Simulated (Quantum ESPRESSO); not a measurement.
```
AlSrHSi
1.0
    4.22939     0.00000     0.00000
   -2.11469     3.66276     0.00000
    0.00000     0.00000     4.96478
Sr Al Si H
1 1 1 1
Direct
  0.00000   0.00000   0.00018
  0.66667   0.33333   0.46043
  0.33333   0.66667   0.55474
  0.66667   0.33333   0.10765
```
Geometry: a computed entry of the Materials Project; it was not checked against measured cells. It is SrAlSiH in P3m1; whether this form has been observed was not checked. Stability against distortions was not tested.

A lattice sum over point charges, one formal value an element (Sr +2, Al +3, Si -4, H -1), with no Sternheimer factor, costs far less than a self-consistent run. Taken along the main axis of each site's self-consistent tensor, it gives:

| site | V along that axis, point charges (a.u.) |
|---|---|
| Sr (atom 1) | 0.006 |
| Al (atom 2) | 0.038 |
| Si (atom 3) | -0.045 |
| H (atom 4) | 0.107 |

**Question.** How do the values of a PBE PAW density (pw.x of a modified build of Quantum ESPRESSO, JTH datasets) with the all-electron reconstruction of Petrilli and co-workers compare?

**Answer.** 
| site | Vzz, PAW (a.u.) | PAW over point charges |
|---|---|---|
| Sr | 0.265 | 46 |
| Al | 0.189 | 4.9 |
| Si | -0.097 | 2.2 |
| H | 0.042 | 0.4 |
  Cores are frozen. Against all-electron runs on small test molecules, this scheme's |Vzz| missed by −7 % on Al, −6 % on Si, −3 to +1 % on H. Sr had no test against all-electron runs.
